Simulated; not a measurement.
Q: Free-standing sheets of FGe2, diamond (111) sheet of 2 bilayers layer and Bi2NiTe4, MnBi2Te4-type layer are relaxed with the unnamed program at the r²SCAN+D4 level (PAW). Aligned at the vacuum level, what band offsets and what type of junction result?

A: FGe2: VBM -7.23, CBM -6.77 eV; Bi2NiTe4: VBM -4.84, CBM -4.25 eV. Valence offset 2.39 eV (Bi2NiTe4 higher), conduction offset 2.52 eV (FGe2 lower): type III (broken gap).

Mismatch of the primitive lattice constants: 4.062 against 4.223 Å, 3.8 %.

Natural alignment of Kohn–Sham levels: no interface dipole, strain or quasiparticle shift.

Spin orders computed, not proven ground states: Bi2NiTe4, MnBi2Te4-type layer ferromagnetic. All cells were relaxed under the symmetry of their starts (and spin orders); stability against distortions was not tested throughout. Scalar-relativistic: spin–orbit coupling is off unless named, which matters more the heavier the elements. Constructed layers (a layer type filled with these elements): FGe2, diamond (111) sheet of 2 bilayers layer; Bi2NiTe4, MnBi2Te4-type layer.

Potentials: the later of the program's two PAW sets.
